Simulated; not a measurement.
W2Cl2N:
```yaml
crystal:
  lattice:
    - [2.92036, 0.00000, 0.00000]
    - [-1.46018, 2.52910, 0.00000]
    - [0.00000, 0.00000, 39.00000]
  atoms:
    - { symbol: Cl, position: [0.33333, 0.66667, 0.41539] }
    - { symbol: W, position: [0.66667, 0.33333, 0.46297] }
    - { symbol: N, position: [0.00000, 0.00000, 0.50000] }
    - { symbol: W, position: [0.33333, 0.66667, 0.53703] }
    - { symbol: Cl, position: [0.66667, 0.33333, 0.58461] }
```
Free-standing layer in the xy plane with vacuum along z and no interaction between images.

In-plane strain on the r²SCAN+D4-relaxed layer, atoms relaxed; r²SCAN+D4 in a plane-wave PAW code. Strained cells keep their symmetry and size, so buckling under compression is not allowed; words on stability below refer to the unstrained layer.

```csv
strain x / y (%),ΔE (meV/atom),tension xx (N/m),tension yy (N/m),thickness (Å),work function (eV)
-2 / -2,17.7,-10.18,-10.18,6.68,3.93
-1 / 0,(withheld),(withheld),(withheld),(withheld),(withheld)
0 / 0,0.0,0.00,0.00,6.60,3.98
1 / 0,(withheld),(withheld),(withheld),(withheld),(withheld)
2 / 2,15.0,7.63,7.63,6.51,3.96
4 / 4,54.3,12.72,12.72,6.40,3.95
```

Fill in the missing entries.


- 1 / 0, ΔE (meV/atom): 1.4
- 1 / 0, tension xx (N/m): 3.02
- 1 / 0, tension yy (N/m): 1.25
- 1 / 0, thickness (Å): 6.58
- 1 / 0, work function (eV): 3.98
- -1 / 0, ΔE (meV/atom): 1.4
- -1 / 0, tension xx (N/m): -3.16
- -1 / 0, tension yy (N/m): -1.37
- -1 / 0, thickness (Å): 6.62
- -1 / 0, work function (eV): 3.97

Space group P-3m1 (M2XT2 MXene (fcc sites)-type). The layer was typed in or built on a layer type; whether it exists free-standing was not checked. The cell was relaxed with r²SCAN+D4 under the symmetry of its start; its stability against distortions is not shown here. The workflow began spin-polarised and lost its moments. Scalar-relativistic: spin–orbit coupling is off unless named, which matters more the heavier the elements.

Potentials: the later of the program's two PAW sets.
